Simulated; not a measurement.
### Question
In2Pt (fluorite or antifluorite type, Fm-3m) is relaxed with the unnamed program at the PBE level (PAW). What lattice parameters of the conventional cell result?

### Answer
a = 6.478 Å.

The first step of the workflow began from a Materials Project structure, measured or hypothetical; the Crystallography Open Database files this formula in space group No. 225, but the cells were not matched. Whether it is the stable phase at ambient conditions was not checked. Symmetry was held in the PBE relaxation; whether a distortion lowers the energy is not shown. No spin polarisation was allowed. Scalar-relativistic: spin–orbit coupling is off unless named, which matters more the heavier the elements.

Potentials: the later of the program's two PAW sets.
